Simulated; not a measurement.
Varying the input for Rb3Mg

All trials start from this input:

```yaml
crystal:
  lattice:
    - [-2.517592, 7.282531, 3.711235]
    - [2.517592, -7.282531, 3.711235]
    - [2.517592, 7.282531, -3.711235]
  atoms:
    - { symbol: Rb, position: [0.240516, 0.949149, 0.291367] }
    - { symbol: Rb, position: [0.909617, 0.409617, 0.5] }
    - { symbol: Rb, position: [0.657782, 0.949149, 0.708633] }
    - { symbol: Mg, position: [0.358756, 0.358756, 0.0] }
basis:
  ecutwfc: 420
kpoints:
  mp_grid: { grid: [4, 4, 4] }
hamiltonian:
  xc: pbe
scf:
  occupations: { method: gaussian, width: 0.1 }
output:
  forces: true
  stress: true
  eigenvalues: true
```

Command:

```bash
dft run input.yaml --threads 1 --pin off --max-ram 1331MiB --backend cpu --events-out ev --progress --plain --runs-dir out
```

The run converges in 9 SCF iterations on 18 irreducible k-points: pressure -0.01 GPa, largest force 0.032 eV/Å, no gap.

The inputs are trials, many of them unsound on purpose. Their numbers show the effect of the settings and aren't properties of the material. Each trial's input is given as a difference from the reference's; energies are extrapolated to zero smearing where there is one, and pressure is positive in compression.

Question: Trial 1 (volume scaled):

```diff
 crystal:
   lattice:
-    - [-2.517592, 7.282531, 3.711235]
-    - [2.517592, -7.282531, 3.711235]
-    - [2.517592, 7.282531, -3.711235]
+    - [-2.4234848064, 7.0103111348, 3.5725096185]
+    - [2.4234848064, -7.0103111348, 3.5725096185]
+    - [2.4234848064, 7.0103111348, -3.5725096185]
-basis:
-  ecutwfc: 420
+basis: {}
 hamiltonian:
-  xc: pbe
+  xc: revpbe
```

What happens?

Answer: The run converges in 9 SCF iterations on 18 irreducible k-points: pressure 0.98 GPa, largest force 0.082 eV/Å, no gap. Forces of revPBE on these PAW sets can be off by 10 %.

Question: Trial 2:

```diff
-basis:
-  ecutwfc: 420
+basis: {}
 kpoints:
-  mp_grid: { grid: [4, 4, 4] }
+  mp_grid: { grid: [2, 2, 2] }
 hamiltonian:
-  xc: pbe
+  xc: rpbe
 scf:
-  occupations: { method: gaussian, width: 0.1 }
+  occupations: { method: fermi_dirac, width: "0.02 Ry" }
+  eigensolver: { kind: davidson }
+  max_iter: 85
+magnetization:
+  spin_polarized: true
```

What does the program give?

Answer: The run converges in 17 SCF iterations on 5 irreducible k-points: pressure 0.45 GPa, largest force 0.022 eV/Å, no gap, cell moment 0.00 μB. It warns that no starting moments were given; that the state wasn't tested for a lower one. Forces of RPBE on these PAW sets can be off by 10 %.

Question: Trial 3:

```diff
 kpoints:
-  mp_grid: { grid: [4, 4, 4] }
+  mp_grid: { grid: [2, 2, 2], shift: [0.69, 0.24, 0.82] }
 hamiltonian:
+  dispersion: d3bj
 scf:
+  lower_state_search: "off"
```

How does this run end?

Answer: The run converges in 9 SCF iterations on 8 irreducible k-points: pressure -0.36 GPa, largest force 0.054 eV/Å, no gap. It warns that the mesh lowers the symmetry.

Question: Trial 4:

```diff
 basis:
-  ecutwfc: 420
+  ecutwfc: 190
+  ecutrho_ratio: 5
 kpoints:
-  mp_grid: { grid: [4, 4, 4] }
+  mp_grid: { kspacing: 1.3 }
 scf:
-  occupations: { method: gaussian, width: 0.1 }
+  occupations: { method: fixed }
+  n_extra_bands: 30
+  max_iter: 40
+  self_checks: high
```

What does the program give?

Answer: The program refuses the input:

```text
Error: inconsistent input (scf.occupations.method, magnetization): a σ = 0 step fill (method: fixed, or a smearing width below the step floor) cannot realise an odd electron count (37) without a locked total moment — the per-k integer fill puts the same N_el/2 bands in each spin channel …
```

Next try, with these keys changed back:

```diff
 scf:
-  occupations: { method: fixed }
+  occupations: { method: gaussian, width: 0.1 }
```

The run converges in 8 SCF iterations on 5 irreducible k-points: energy 861 meV per atom above the reference, pressure -0.02 GPa (unreliable at so low a cutoff), largest force 0.046 eV/Å (unreliable too), no gap. It warns that the cutoff lies under the recommended one, 420 eV for these potentials.

Question: Trial 5 (volume scaled):

```diff
 crystal:
   lattice:
-    - [-2.517592, 7.282531, 3.711235]
-    - [2.517592, -7.282531, 3.711235]
-    - [2.517592, 7.282531, -3.711235]
+    - [-2.2944784144, 6.6371398471, 3.3823385991]
+    - [2.2944784144, -6.6371398471, 3.3823385991]
+    - [2.2944784144, 6.6371398471, -3.3823385991]
 kpoints:
-  mp_grid: { grid: [4, 4, 4] }
+  mp_grid: { grid: [2, 2, 2], shift: [0, 0, 0.5] }
 hamiltonian:
-  xc: pbe
+  xc: blyp
 scf:
-  occupations: { method: gaussian, width: 0.1 }
+  occupations: { method: fermi_dirac, width: "100 K" }
+  lower_state_search: "off"
+  n_extra_bands: 1
+  eigensolver: { kind: davidson }
+  max_iter: 100
```

What does the program give?

Answer: The run converges in 9 SCF iterations on 3 irreducible k-points: pressure 2.72 GPa, largest force 0.289 eV/Å, no gap. It warns that the mesh lowers the symmetry. Forces of BLYP on these PAW sets can be off by 10 %.

Question: Trial 6 (atom left out):

```diff
 crystal:
   atoms:
-    - { symbol: Rb, position: [0.240516, 0.949149, 0.291367] }
 kpoints:
-  mp_grid: { grid: [4, 4, 4] }
+  mp_grid: { grid: [2, 2, 2] }
 hamiltonian:
+  dispersion: d3bjatm
 scf:
-  occupations: { method: gaussian, width: 0.1 }
+  occupations: { method: fixed }
+  max_iter: 80
```

What happens?

Answer: The run converges in 8 SCF iterations on 6 irreducible k-points: pressure -0.55 GPa, largest force 0.073 eV/Å, no gap. It warns that bands overlap at the filling; that the bands looked metallic on the way.

Question: Trial 7:

```diff
 basis:
-  ecutwfc: 420
+  ecutwfc: "21 Ry"
 kpoints:
-  mp_grid: { grid: [4, 4, 4] }
+  mp_grid: { kspacing: 0.82 }
 hamiltonian:
-  xc: pbe
+  xc: lda
 scf:
-  occupations: { method: gaussian, width: 0.1 }
+  occupations: { method: fermi_dirac, width: "3000 K" }
+  mixing: { preconditioner: kerker_dos }
+  initial_density: { chi_scale: 0, normalization: atom }
+  max_iter: 20
+magnetization:
+  spin_polarized: true
+  initial_magnetization: 5.0
```

What happens?

Answer: The run converges in 14 SCF iterations on 5 irreducible k-points: pressure -0.56 GPa, largest force 0.068 eV/Å, no gap, cell moment 0.00 μB. It warns that the cutoff lies under the recommended one, 420 eV for these potentials; that the starting moments were lost.

Question: Trial 8:

```diff
 basis:
+  ecutrho_ratio: 8
 hamiltonian:
+  dispersion: d4
 scf:
+  n_extra_bands: 2
```

What happens?

Answer: The run converges in 9 SCF iterations on 18 irreducible k-points: pressure -0.10 GPa, largest force 0.033 eV/Å, no gap.

Question: Trial 9:

```diff
 kpoints:
-  mp_grid: { grid: [4, 4, 4] }
+  mp_grid: { grid: [1, 2, 5], shift: [0.5, 0.5, 0.5] }
 scf:
-  occupations: { method: gaussian, width: 0.1 }
+  occupations: { method: tetrahedron_uncorrected }
```

How does this run end?

Answer: The run converges in 9 SCF iterations on 5 irreducible k-points: energy 51.2 meV per atom below the reference, pressure -0.02 GPa, largest force 0.041 eV/Å, no gap. It warns that the printed bands weren't solved further after the SCF; that the mesh lowers the symmetry.

Question: Trial 10:

```diff
 basis:
-  ecutwfc: 420
+  ecutwfc: 160
 scf:
+  max_iterations: 100
+  max_iter: 53
 output:
+  populations: true
+relax:
+  adjacent_minimum: "off"
+  f_tol: 0.008
+  max_steps: 10
```

How does this run end?

Answer: The program refuses the input:

```text
Error: YAML parse error: error: line 19 column 3: unknown field `max_iterations`, expected one of max_iter, algorithm, n_extra_bands, self_checks, convergence, lower_state_search, omitted_lower_state_checks, lower_solution_reach, mixing, occupations, eigensolver, initial_density, exx
```

Next try, without the unknown key:

```diff
 scf:
-  max_iterations: 100
```

The relaxation ends after 7 steps and 44 SCF iterations, 1.79 meV per atom in free energy under its start, at 68.04 Å³/atom: energy 2.97 eV per atom above the reference, pressure -0.10 GPa (unreliable at so low a cutoff), no gap. It warns that the cutoff lies under the recommended one, 420 eV for these potentials; that the SCF threshold is loose for the stress.

Question: Trial 11:

```diff
 kpoints:
-  mp_grid: { grid: [4, 4, 4] }
+  mp_grid: { grid: [2, 1, 3] }
 scf:
+  mixing: { algorithm: anderson, beta: 0.47 }
+  initial_density: { chi_scale: 0, normalization: atom }
+  max_iter: 75
```

How does this run end?

Answer: The run converges in 9 SCF iterations on 4 irreducible k-points: energy 95.9 meV per atom above the reference, pressure 0.17 GPa, largest force 0.042 eV/Å, no gap. It warns that the mesh lowers the symmetry.

Question: Trial 12:

```diff
 scf:
+  max_iter: 85
+relax:
+  adjacent_minimum: "off"
+  constraints: [{ sites: [0, 1, 2, 3] }]
```

What does the program give?

Answer: The program refuses the input:

```text
Error: invalid value for `relax.constraints`: every degree of freedom is frozen — there is nothing to relax (a `cell:` block would make this a fixed-fractional-coordinate cell relaxation)
```

Timing: 12 of the runs behind this (inputs of 3 to 4 atoms) took 1.2 to 12 s of wall time each (median 2.8 s), on one thread (processor not recorded). Of these: BLYP single point, 1.9 s; PBE single point (4 runs), 1.2 to 5.4 s each; LDA single point, 2.5 s; revPBE single point, 4.4 s; RPBE single point, 5.5 s; PBE relaxation, 12 s. Each time covers all that its run computed. The program was a development build.
